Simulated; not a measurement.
An input (plane waves, PAW) for AgAt (space group F-43m, from a cell of AgI) that has something wrong with it:

```yaml
crystal:
  lattice:
    - [0.0, 3.4086957611, 3.4086957611]
    - [3.4086957611, 0.0, 3.4086957611]
    - [3.4086957611, 3.4086957611, 0.0]
  atoms:
    - { symbol: Ag, position: [0.0, 0.0, 0.0] }
    - { symbol: At, position: [0.75, 0.75, 0.75] }
basis:
  ecutwfc: 600
  ecutrho_ratio: 5
kpoints:
  mp_grid: { grid: [8, 8, 8] }
  KSPACING: 0.3
hamiltonian:
  xc: pbe
scf:
  occupations: { method: gaussian, width: 0.05 }
  max_iter: 60
output:
  forces: true
  stress: true
```

Launched as:
```sh
dft run input.yaml --threads 2 --pin off --max-ram 3072MiB --backend cpu --events-out ev --progress --plain --runs-dir out
```

Question: What is wrong with it?

Answer: A keyword of another program. Against the sound input: kpoints.KSPACING: 0.3 (the cap on iterations is only a precaution).

What the program printed:

```
Error: YAML parse error: error: line 14 column 3: unknown field `KSPACING`, expected one of mp_grid, list, band_path, initial_grid, further_shifts
  --> <input>:14:3
   |
```

The input was refused before any iteration. Cost: 0.03 s on 2 threads of Arm Neoverse N1, with other jobs on the host, peak memory 0.021 GiB. The run before the change (PBE, 600 eV, 8×8×8 mesh) gave:

| run | P (GPa) | gap on the mesh (eV) | cell moment (μB) | largest force component (eV/Å) |
| --- | --- | --- | --- | --- |
| sound | 0.0 | 0.50 | – | 0.000 |

The structure was built from a prototype; whether the compound forms in it isn't claimed.

Of that run: The cutoff lies a little under the one recommended for one of the datasets.
